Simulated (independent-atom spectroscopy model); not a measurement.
Angle-resolved photoemission from 8.7 nm Ni on SiC

Simulated: angle-resolved photoelectron peak ratio of a uniform film on a substrate, with effective attenuation lengths from TPP-2M inelastic mean free paths (nominal band gaps) corrected for elastic scattering by the single-scattering albedo, Dirac-Hartree-Slater cross sections, magic-angle geometry in the dipole approximation. Angles are from the surface normal. Film Ni (8.49 g/cm³) on SiC (3.21 g/cm³), photon energy 9251.7 eV, peaks Ni 1s (film) and Si 1s (substrate).

Attenuation lengths: 1.14 nm for the film peak in the film, 7.28 nm for the substrate peak in the film and 11.2 nm in the substrate.

The ratio is R = R∞·[1 − exp(−d/(L_f cos θ))]/exp(−d/(L_s cos θ)), with L_f and L_s the first two lengths and R∞ = 2.230 the ratio of the bulk signals, which holds the third.

| emission angle (°) | film/substrate ratio |
| --- | --- |
| 0 | 7.36 |
| 10 | 7.50 |
| 20 | 7.95 |
| 30 | 8.86 |
| 40 | 10.6 |
| 45 | 12.1 |
| 50 | 14.3 |
| 55 | 17.9 |
